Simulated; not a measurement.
Starting cell, PbS (rock salt):

```
CELL_PARAMETERS angstrom
      0.00000     6.00918     6.00918
      3.00459     0.00000     3.00459
      3.00459     3.00459     0.00000
ATOMIC_POSITIONS crystal
  Pb 0.00000 0.00000 0.00000
  Pb 0.50000 0.00000 0.00000
  S  0.25000 0.50000 0.50000
  S  0.75000 0.50000 0.50000
```

A phonon eigenvector at L = (0.5, 0.0, 0.0) is frozen into this cell: atom i moves by Q times the vector below, so Q is the largest atomic displacement, in Å. The cell is held. (q is in reciprocal vectors of the primitive cell; the cell shown is doubled to hold the pattern.)

| atom | x | y | z |
|---|---|---|---|
| Pb1 | 0.577 | -0.577 | -0.577 |
| Pb2 | -0.577 | 0.577 | 0.577 |

Atoms not listed stay in place.

Method: PBE (plane waves to 420 eV, PAW, scalar-relativistic). k mesh 5×10×10 (Γ-centred), Fermi-Dirac smearing 0.05 eV. PbS was relaxed with its symmetry unable to fall. Spin-orbit coupling is left out, though Pb is heavy. The relaxation of PbS began in P3_121 and ended in this group.

| Q (Å) | −dE/dQ from forces (eV/Å) |
|---|---|
| -0.180 | 2.857 |
| -0.150 | 2.392 |
| -0.120 | 1.921 |
| -0.090 | 1.445 |
| -0.060 | 0.965 |
| -0.030 | 0.483 |
| 0.000 | 0.000 |
| 0.030 | -0.483 |
| 0.060 | -0.965 |
| 0.090 | -1.445 |
| 0.120 | -1.921 |
| 0.150 | -2.392 |
| 0.180 | -2.857 |

Question: What harmonic wavenumber does the curvature at Q = 0 give?

Answer: 103 cm⁻¹. E″ = 16.11 eV/Å², M = Σ mᵢ|uᵢ|² = 414.4 u, ν̃ = 521.5·√(|E″|/M).

(A displaced cell: forces are minus the slopes of the energy, force constants its curvatures, and phonons follow from these.)
